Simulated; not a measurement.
Phonons of a relaxed structure of Ru by density-functional perturbation theory (low response-accuracy setting, no LO–TO term) at Γ and zone-boundary points with q components 0 or ½ of the primitive reciprocal vectors. Calculation: r2SCAN (plane waves to 500 eV, PAW, scalar-relativistic). Γ-centred k-mesh 20×20×12, Fermi–Dirac smearing 0.05 eV. The values are rounded to 5 cm⁻¹; in metals and narrow-gap cells they move by 10 % and more with mesh and smearing.

```xyz
2
Lattice="2.7058 0.0000 0.0000 -1.3529 2.3433 0.0000 0.0000 0.0000 4.2623" Properties=species:S:1:pos:R:3 pbc="T T T"
Ru     0.0000     1.5622     1.0656
Ru     1.3529     0.7811     3.1967
```

Space group P6₃/mmc (No. 194), hcp (Mg type).

```csv
q,wavenumbers (cm⁻¹; i marks imaginary)
Γ,"0 (×3), 200 (×2), 260"
"M (½, 0, 0)","135, 175, 180, 210 (×2), 220"
"A (0, 0, ½)","140 (×4), 215 (×2)"
"L (½, 0, ½)","160 (×2), 180 (×2), 250 (×2)"
```

No instability shows at these points (nothing beyond 15i cm⁻¹, the threshold used here). Other wavevectors were not sampled, so this does not prove stability.

No spin polarisation in the result.
